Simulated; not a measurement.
## La2GdLu2Co10B10: frames of a relaxation, 2 La, 1 Gd, 2 Lu on the 5 sites of La, cell and atoms relaxed

Level of theory: PBE, collinear spin, scalar-relativistic; plane waves to 420 eV (PAW set soft_2), k-mesh 4×4×4.

Positions in Å and forces in eV/Å; free energies count from the last frame, each frame in a plane-wave basis chosen at its own cell.

```
25
Lattice="-1.778 5.335 -4.821 -5.335 -1.778 4.821 5.335 1.778 4.821" Properties=species:S:1:pos:R:3:forces:R:3 pbc="T T T" step=1 dE=0.736eV
La   -5.328   -1.796    4.795   -0.159    0.287    0.313
La   -3.553    3.541    0.034   -0.039    0.032   -0.195
Gd   -1.767    1.794    4.833   -0.049   -0.073   -0.076
Lu    0.011    3.550   -0.024    0.106    0.081    0.209
Lu    1.769    1.788    4.820   -0.101   -0.123    0.066
Co   -0.007    1.763    2.424    0.290    0.752   -0.108
Co   -1.799    0.009    7.252   -0.190    0.157   -0.123
Co   -1.772    3.572   -2.390   -0.131   -0.386    0.218
Co    0.017    5.329    2.431   -0.297    0.260   -0.742
Co   -3.558    1.770    2.433   -0.304    0.087   -0.089
Co   -0.001    5.331   -2.380   -0.119    0.353    0.173
Co   -1.800    3.595    2.393    0.574   -0.948    0.103
Co   -0.002    1.772    7.225   -0.104    0.437    0.133
Co    1.783    3.597    2.376   -0.340   -1.264    0.263
Co   -1.777    0.023    2.432   -0.144   -0.535   -0.233
B    -3.554    0.006    3.202   -0.136    0.057    1.128
B     0.001   -0.005    3.222    0.145    0.298    1.270
B     0.003    3.553    3.219    0.013   -0.334    0.786
B    -3.571    3.552    3.215   -0.028    0.000    1.119
B     3.521    3.557    3.222    0.390    0.059    0.948
B    -0.007    0.020    6.446    0.248    0.030   -1.147
B     1.796    5.327    1.635   -0.363    0.564   -1.308
B    -1.794    1.761    1.627    0.176    0.388   -1.023
B    -5.381    1.790    1.637    0.752   -0.374   -1.082
B     1.777    1.787    1.572   -0.190    0.196   -0.601
```

```
25
Lattice="-1.783 5.351 -4.843 -5.349 -1.783 4.843 5.349 1.783 4.843" Properties=species:S:1:pos:R:3:forces:R:3 pbc="T T T" step=6 dE=0.000eV
La   -5.354   -1.766    4.849    0.001   -0.001    0.000
La   -3.569    3.556    0.006   -0.001    0.002    0.000
Gd   -1.787    1.787    4.849   -0.001    0.000   -0.001
Lu    0.022    3.588    0.006   -0.004    0.003   -0.001
Lu    1.753    1.769    4.849    0.004   -0.003    0.000
Co   -0.001    1.791    2.441   -0.002   -0.001    0.002
Co   -1.791    0.005    7.282    0.002    0.000    0.001
Co   -1.783    3.568   -2.404   -0.001    0.000    0.000
Co   -0.004    5.354    2.378    0.001    0.000   -0.002
Co   -3.572    1.783    2.441   -0.001    0.000    0.002
Co   -0.004    5.354   -2.366    0.000   -0.001    0.002
Co   -1.783    3.568    2.416   -0.002   -0.001    0.001
Co   -0.002    1.791    7.257    0.000   -0.002   -0.001
Co    1.777    3.566    2.414    0.000    0.002   -0.001
Co   -1.791    0.005    2.416    0.001    0.000    0.000
B    -3.573    0.015    3.304    0.002    0.000   -0.002
B     0.004    0.013    3.346    0.001   -0.001   -0.001
B    -0.001    3.558    3.304   -0.001    0.000   -0.001
B    -3.578    3.560    3.346   -0.001    0.001   -0.001
B     3.562    3.570    3.314    0.000    0.001    0.001
B     0.004    0.014    6.353    0.001   -0.002    0.000
B     1.771    5.343    1.510   -0.001    0.001    0.001
B    -1.787    1.787    1.541    0.000    0.001   -0.001
B    -5.349    1.775    1.552   -0.002   -0.001    0.001
B     1.775    1.799    1.551    0.002    0.001    0.001
```

Caveats: Gd without a U keeps its half-filled shell, but its 4f levels lie too near the Fermi level; open f or d shells may hold a state above the lowest.

The PBE cell relaxation behind this (25 atoms in its input) needed 13 min on 8 threads of Arm Neoverse V2, with a peak memory of 4.3 GiB. Launch command: `dft run input.yaml --threads 8 --pin off --max-ram 14336MiB --backend cpu --events-out ev --progress --plain --runs-dir out`. The host was shared, and the program was a development build.
